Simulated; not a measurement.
Input and command of a calculation (plane waves; scalar-relativistic PAW potentials unless the input names others):

```yaml
crystal:
  lattice:
    - [-1.6380312505, 1.6380312505, 6.5873095735]
    - [1.6380312505, -1.6380312505, 6.5873095735]
    - [1.6380312505, 1.6380312505, -6.5873095735]
  atoms:
    - { symbol: Zr, position: [0.0, 0.0, 0.0] }
    - { symbol: In, position: [0.6594136133, 0.6594136133, 0.0] }
    - { symbol: In, position: [0.3405863867, 0.3405863867, 0.0] }
basis:
  ecutwfc: "40 Ry/bohr"
kpoints:
  mp_grid: { grid: [20, 20, 20] }
hamiltonian:
  xc: pbe
scf:
  occupations: { method: gaussian, width: 0.1 }
  max_iter: 60
output:
  forces: true
  eigenvalues: true
  stress: true
```

```bash
dft run input.yaml --threads 1 --pin off --max-ram 2560MiB --backend cpu --events-out ev --progress --plain --runs-dir out
```

What is wrong with this input?

The program refuses it, because of a cutoff in the wrong unit (basis.ecutwfc: 420 → "40 Ry/bohr"). With the sound run's settings it is accepted.

Abridged log:
```
Error: YAML parse error: error: line 11 column 12: unknown unit factor `Ry/bohr`
  --> <input>:11:12
   |
 9 |     - { symbol: In, position: [0.3405863867, 0.3405863867, 0.0] }
10 | basis:
11 |   ecutwfc: "40 Ry/bohr"
   |            ^ unknown unit factor `Ry/bohr`
12 | kpoints:
13 |   mp_grid: { grid: [20, 20, 20] }
   |
```